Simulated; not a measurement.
Relaxed LaNbO4 (space group I4_1/a):

```
LaNbO4
1.0
   -2.66349     2.66349     5.65752
    2.66349    -2.66349     5.65752
    2.66349     2.66349    -5.65752
La Nb O
2 2 8
Cartesian
  0.00000   0.00000   0.00000
  0.00000   2.66349   2.82876
  0.00000   0.00000   5.65752
  2.66349   0.00000   2.82876
  0.90009   1.28086   4.65351
  1.38263   0.90009   1.82475
  1.76339   1.38263  -1.00401
  1.28086   1.76339   7.48227
  1.76339  -1.28086   3.83277
  1.28086  -0.90009   6.66153
  0.90009   3.94434  -1.82475
  1.38263   3.56358   1.00401
```

The atoms are displaced by Q × the pattern below (from a DFPT mode at Γ, largest move 1; Q in Å), at fixed cell.

```tsv
atom	x	y	z
La1	0.000	0.000	0.108
La2	0.000	0.000	-0.108
Nb3	0.000	0.000	0.245
Nb4	0.000	0.000	-0.245
O5	0.857	-0.387	0.340
O6	-0.387	-0.857	-0.340
O7	-0.857	0.387	0.340
O8	0.387	0.857	-0.340
O9	-0.857	0.387	-0.340
O10	0.387	0.857	0.340
O11	0.857	-0.387	-0.340
O12	-0.387	-0.857	0.340
```

Computed with LDA (plane waves to 420 eV, PAW, scalar-relativistic). k mesh 7×7×7 (Γ-centred), Fermi-Dirac smearing 0.05 eV. LaNbO4 is run without spin polarisation. LaNbO4 was relaxed with its symmetry unable to fall. This is one of several known forms of LaNbO4; the measured ambient cells at hand have space group No. 15.

At one point of the scan the forces (eV/Å) are:

```csv
atom,Fx,Fy,Fz
La1,0.000,0.000,-0.563
La2,0.000,0.000,0.563
Nb3,0.000,0.000,-0.831
Nb4,0.000,0.000,0.831
O5,-0.518,0.165,-0.160
O6,0.295,0.485,0.247
O7,0.518,-0.165,-0.160
O8,-0.295,-0.485,0.247
O9,0.518,-0.165,0.160
O10,-0.295,-0.485,-0.247
O11,-0.518,0.165,0.160
O12,0.295,0.485,-0.247
```

Task: Which point is it?
A. Q = 0.120 Å
B. Q = 0.090 Å
C. Q = 0.180 Å
D. Q = 0.060 Å

Result: B, Q = 0.090 Å

(For displaced atoms, the force is minus the slope of the energy, and its curvature is a force constant, which sets phonon frequencies.)
